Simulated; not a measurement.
ZnInGaO$_{4}$:
```
CELL_PARAMETERS angstrom
      1.63921     0.94640     8.49454
     -1.63921     0.94640     8.49454
      0.00000    -1.89279     8.49454
ATOMIC_POSITIONS crystal
  Zn 0.21870 0.21870 0.21870
  In 0.00282 0.00282 0.00282
  Ga 0.78718 0.78718 0.78718
  O  0.29489 0.29489 0.29489
  O  0.71128 0.71128 0.71128
  O  0.12125 0.12125 0.12125
  O  0.86387 0.86387 0.86387
```

Relaxed with LDA. Special points in fractions of this cell's reciprocal vectors: Γ (0.000, 0.000, 0.000); T (0.500, 0.500, 0.500); H2 (0.825, 0.175, 0.500); H0 (0.500, -0.175, 0.175); L (0.500, 0.000, 0.000); S0 (0.337, -0.337, 0.000); S2 (0.663, 0.000, 0.337); F (0.500, 0.000, 0.500).

**Question.** List the band energies nearest the valence-band maximum at these points for LDA (plane waves, PAW).

**Answer.** In eV from the valence-band maximum; about four levels below and three above (degenerate sets whole), none deeper than 8.9 eV; points with the same levels are listed once.

```json
[
 {"k": "Γ", "below": "-0.84 -0.84 -0.63 0.00 0.00", "above": "1.32 4.46 5.08"},
 {"k": "T", "below": "-0.87 -0.87 0.00 0.00", "above": "2.70 3.01 5.29"},
 {"k": "H2", "below": "-1.66 -1.50 -0.77 -0.44", "above": "6.55 7.75 8.04"},
 {"k": "L", "below": "-1.27 -1.25 -0.57 -0.33", "above": "5.23 6.04 6.63"},
 {"k": "S0", "below": "-1.66 -1.49 -0.78 -0.44", "above": "6.56 7.76 8.05"},
 {"k": "F", "below": "-1.43 -1.28 -0.88 -0.51", "above": "5.35 5.90 6.58"}
]
```

Space group R3m: an ordered model cell, with Zn and Ga in separate layers; in the real crystal they are mixed on the same sites. Symmetry was held in the LDA relaxation. Spin–orbit coupling is left out wherever it is not named.

Potentials: the later of the program's two PAW sets.
